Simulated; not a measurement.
ZrO2 (fluorite), relaxed with HSE06 (plane waves, PAW): a = b = c = 5.0697 Å, α = β = γ = 90.00°.

```
Quantity              Result
--------------------  ------
gap (eV)                5.02
B₀ by P(V) fit (GPa)     263
```

The same phase is relaxed and computed with PBE in the same code. What are the cell and these values now?

a = b = c = 5.116 Å, α = β = γ = 90.00°.

- gap (eV) = 3.32
- B₀ by P(V) fit (GPa) = 236

Not the usual ambient phase: ZrO2, fluorite. All cells were relaxed under the symmetry of their starts (and spin orders); stability against distortions was not tested throughout. Rows with no word on spin ran without spin polarisation. Scalar-relativistic: spin–orbit coupling is off unless named, which matters more the heavier the elements.

Potentials: the later of the program's two PAW sets.

The program is a plane-wave DFT code.
